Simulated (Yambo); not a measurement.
Yambo run on GaAl3N4 (space group P-43m, No. 215). The wavefunctions are norm-conserving PBE (stringent potentials; Quantum ESPRESSO, 114 Ry, without SOC) ones on a 4×4×4 mesh (25 occupied bands); a = 4.4071 Å, b = 4.4071 Å, c = 4.4071 Å, α = 90.00°, β = 90.00°, γ = 90.00°.

Yambo input:

```
rim_cut
gw0
dyson
el_el_corr
HF_and_locXC
ppa
em1d
RandQpts= 1000000
RandGvec= 1 Ry
EXXRLvcs= 114 Ry
VXCRLvcs= 456 Ry
Chimod= "HARTREE"
% BndsRnXp
 5 | 153 |
%
NGsBlkXp= 12 Ry
% LongDrXp
 1.0 | 1.0 | 1.0 |
%
PPAPntXp= 27.2114 eV
% GbndRnge
 1 | 153 |
%
GTermKind= "BG"
DysSolver= "n"
ExtendOut
% QPkrange
 1 | 1 | 25 | 26 |
%
```

k points by index: 1 = Γ.

Resulting energies as the program prints them:

```
#    K-point    Band    Eo [eV]    E [eV]    E-Eo [eV]    Vxc [eV]    Vnlxc [eV]    Sc|Eo [eV]    Sc|E [eV]    dSc/dw|Eo [eV]    Re(Z)    Im(Z)
#
    1    25    0.000000    -0.700958    -0.700958    -17.28789    -21.05543    2.883924    3.066587    -7.090024    0.793300    -0.001188
    1    26    3.449768    3.839131    0.389363    -10.15080    -6.049145    -3.637051    -3.712297    -5.257567    0.838073    -0.980470E-3
```
(The two width columns are left out.) Convergence of these settings isn't established.

Geometry relaxed with PBEsol.

The structure is a Materials Project entry; no match was found in the copy of COD used, and its stability was not checked.
